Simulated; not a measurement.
## Si started on a C site next to C started in the widest void in 4H-SiC, 97 atoms, charge 0

Theory: DFT, PBEsol, PAW, plane waves.

Command:

```sh
dft run in.yaml --threads 4 --pin off --max-ram 42750MiB --runs-dir r --events-out ev --progress --plain --backend cuda --devices 0, --max-vram 37GiB
```

The input less its lattice and atoms:

```yaml
crystal:
  symmetry: { detect: false }
kpoints:
  mp_grid: { grid: [1, 1, 1], shift: [0.25, 0.25, 0.25] }
hamiltonian:
  xc: pbesol
scf:
  occupations: { method: fermi_dirac, width: 0.01 }
relax:
  f_tol: 0.03
  max_steps: 80
  escape_saddle: false
  adjacent_minimum: "off"
output:
  forces: true
  eigenvalues: true
  populations: true
```

Start:

```
Si C
1.0
     9.23420    0.00000    0.00000
     0.00000   10.66274    0.00000
     0.00000    0.00000   10.07595
Si C
49 48
Cartesian
  0.0128 10.6471 5.0383
  3.0512 10.6583 5.0346
  1.5451 2.6623 5.0281
  0.0076 5.2984 4.9671
  6.1586 0.0324 5.0166
  4.6025 2.6644 5.0489
  3.0923 5.3322 5.0480
  1.5551 8.0137 5.0281
  7.6843 2.6756 5.0601
  6.1515 5.3022 5.0254
  4.6476 7.9993 5.0113
  7.7168 8.0015 5.0266
  0.0002 1.7782 2.4996
  3.0720 1.7900 2.5362
  1.5565 4.3974 2.5113
  9.2339 7.0962 2.5003
  6.1510 1.7526 2.4843
  4.6360 4.4899 2.5204
  3.0790 7.1178 2.5244
  1.5568 9.8022 2.5403
  7.6914 4.4373 2.5021
  6.1727 7.0976 2.5254
  4.6424 9.7390 2.5628
  7.7236 9.7781 2.5205
  1.5091 0.8812 7.5575
  9.2304 3.5607 7.6024
  4.6304 0.9086 7.5712
  3.1001 3.5627 7.5756
  1.5360 6.2190 7.5415
  9.2190 8.8716 7.5721
  7.6666 0.8793 7.5723
  6.1538 3.5771 7.5502
  4.6368 6.2120 7.5557
  3.0880 8.8745 7.5916
  7.6904 6.2275 7.5457
  6.1818 8.9078 7.5644
  4.6114 4.4817 4.4154
  9.2001 0.0067 10.0686
  3.0899 0.0163 10.0628
  1.5558 2.6419 0.0069
  0.0166 5.3715 10.0605
  6.1717 0.0074 10.0731
  4.6376 2.6774 0.0017
  3.0406 5.3194 10.0714
  1.5230 7.9885 0.0098
  7.6906 2.6773 0.0442
  6.1651 5.3164 0.0088
  4.6367 8.0248 10.0487
  7.6985 7.9787 10.0637
  0.0137 0.0160 1.8645
  3.0730 10.6432 1.8956
  1.5472 2.6559 1.9189
  0.0082 5.3739 1.9172
  6.1389 0.0171 1.9161
  4.6406 2.6712 1.8446
  3.0597 5.2819 1.8887
  1.5367 7.9838 1.8826
  7.6911 2.7077 1.8177
  6.1565 5.2970 1.8627
  4.6189 8.0149 1.8940
  7.6702 7.9648 1.8997
  0.0198 0.0002 6.9481
  3.0874 0.0107 6.9390
  1.5553 2.6789 6.9287
  0.0133 5.3394 6.9199
  6.1426 0.0294 6.9411
  4.6421 2.6372 6.9351
  3.0893 5.3337 6.8865
  1.5438 8.0030 6.9216
  7.7075 2.6424 6.9338
  6.1854 5.3472 6.9402
  4.5950 7.9959 6.9092
  7.6754 8.0078 6.9632
  9.2281 1.7715 4.4368
  3.0709 1.8035 4.3928
  1.5293 4.4673 4.4355
  0.0204 7.0606 4.4119
  6.1326 1.7646 4.3855
  3.0768 7.1147 4.4286
  1.5288 9.8157 4.3910
  7.7125 4.4428 4.3916
  6.1220 7.1139 4.4262
  4.6069 9.7621 4.4210
  7.6937 9.7872 4.3902
  1.5595 0.8686 9.4330
  0.0016 3.5482 9.4888
  4.6357 0.9184 9.4694
  3.0787 3.5372 9.4408
  1.5726 6.2494 9.4611
  0.0112 8.9236 9.4421
  7.7062 0.8929 9.4483
  6.1677 3.5814 9.4554
  4.6130 6.2019 9.4509
  3.0517 8.8624 9.4515
  7.6888 6.1914 9.4423
  6.1520 8.8836 9.4841
  3.0575 3.5456 3.4622
```

Steps:

| step | energy less the first (eV) | largest force component (eV/Å) |
| --- | --- | --- |
| start | 0.000 | 10.851 |
| 1 | -6.023 | 3.900 |
| 2 | -8.284 | 1.150 |
| 3 | -8.646 | 1.950 |
| 4 | -9.082 | 1.769 |
| 5 | -9.514 | 1.159 |
| 6 | -9.969 | 0.909 |
| 7 | -10.081 | 1.354 |
| 8 | -10.387 | 1.296 |
| 9 | -10.464 | 1.258 |
| 10 | -10.499 | 0.738 |
| 11 | -10.595 | 0.302 |
| 12 | -10.617 | 0.106 |
| 13 | -10.619 | 0.075 |
| 14 | -10.619 | 0.035 |
| 15 | -10.619 | 0.016 |

End:

```
Si C
1.0
     9.23420    0.00000    0.00000
     0.00000   10.66274    0.00000
     0.00000    0.00000   10.07595
Si C
49 48
Direct
  0.99975 0.00098 0.49976
  0.33058 0.99134 0.50572
  0.15787 0.25170 0.51354
  0.99577 0.50043 0.49997
  0.67147 0.99325 0.49890
  0.51154 0.20777 0.52082
  0.30763 0.51299 0.50831
  0.16115 0.75280 0.50016
  0.83578 0.24939 0.49858
  0.67733 0.49960 0.50482
  0.49800 0.74876 0.49950
  0.83263 0.74865 0.49919
  0.00437 0.16914 0.24942
  0.34805 0.18169 0.22511
  0.16939 0.41649 0.25111
  0.00062 0.66888 0.25018
  0.66886 0.16896 0.24575
  0.50612 0.42099 0.21287
  0.33251 0.66901 0.24877
  0.16837 0.92136 0.25113
  0.83544 0.41912 0.24811
  0.66759 0.66882 0.24804
  0.50110 0.91951 0.25038
  0.83513 0.91835 0.24951
  0.16519 0.08441 0.75174
  0.99532 0.33740 0.75397
  0.49767 0.07846 0.75221
  0.32912 0.33610 0.74945
  0.16088 0.58643 0.75249
  0.99826 0.83600 0.75021
  0.83224 0.08512 0.74973
  0.67009 0.33646 0.74779
  0.49821 0.58514 0.74912
  0.33072 0.83185 0.75353
  0.83372 0.58730 0.75040
  0.66516 0.83376 0.74993
  0.47993 0.39947 0.42571
  0.00014 0.00291 0.00057
  0.33351 0.00167 0.00070
  0.16578 0.25333 0.99643
  0.99963 0.50320 0.00181
  0.66739 0.00103 0.99985
  0.50630 0.25214 0.98193
  0.33027 0.50362 0.99464
  0.16509 0.75277 0.00150
  0.83409 0.25279 0.00031
  0.67118 0.50457 0.99249
  0.49996 0.75133 0.00068
  0.83391 0.75304 0.99993
  0.00120 0.00267 0.18777
  0.33647 0.00661 0.18957
  0.16794 0.25263 0.18188
  0.00266 0.50251 0.18837
  0.66833 0.00125 0.18690
  0.51573 0.25370 0.15989
  0.33060 0.50431 0.17980
  0.16674 0.75415 0.18814
  0.83692 0.25210 0.18763
  0.67527 0.50653 0.17716
  0.50023 0.75226 0.18787
  0.83439 0.75258 0.18705
  0.99858 0.00213 0.68721
  0.33005 0.99588 0.69245
  0.15930 0.25411 0.69738
  0.99669 0.50201 0.68717
  0.66610 0.00014 0.68623
  0.50099 0.25022 0.69716
  0.32737 0.50411 0.69246
  0.16356 0.75142 0.68785
  0.83296 0.25107 0.68521
  0.66734 0.50346 0.68949
  0.49794 0.75084 0.68708
  0.83187 0.75231 0.68638
  0.00072 0.16682 0.43736
  0.31933 0.15800 0.48262
  0.15645 0.41580 0.44062
  0.99779 0.66598 0.43800
  0.67727 0.15748 0.43594
  0.32696 0.67329 0.43721
  0.16322 0.91638 0.43835
  0.83507 0.41559 0.43613
  0.66457 0.66452 0.43665
  0.50078 0.91548 0.43817
  0.83610 0.91316 0.43695
  0.16684 0.08526 0.93889
  0.99822 0.33752 0.93955
  0.50086 0.08160 0.93590
  0.33370 0.33614 0.93493
  0.16328 0.58735 0.93789
  0.99959 0.83688 0.93803
  0.83322 0.08593 0.93786
  0.67319 0.33819 0.93112
  0.50007 0.58544 0.93637
  0.33275 0.83395 0.94084
  0.83661 0.58829 0.93584
  0.66643 0.83467 0.93773
  0.38550 0.24333 0.38519
```

Self-consistency was reached.

Time: 17 s of wall time on one NVIDIA H100 with 4 processor threads, on a host shared with other runs; peak host memory 1.5 GiB.

Task: How much energy did the relaxation gain, and which atom moved most?

Result: 10.62 eV in 15 steps, from a start with small random displacements (neighbours that lie too close to an added atom are first pushed off); atom 97 (C) moved 1.15 Å, the median atom 0.05 Å (drift of the whole cell removed).

The one k point has no symmetry partners, which can distort the end along one axis.
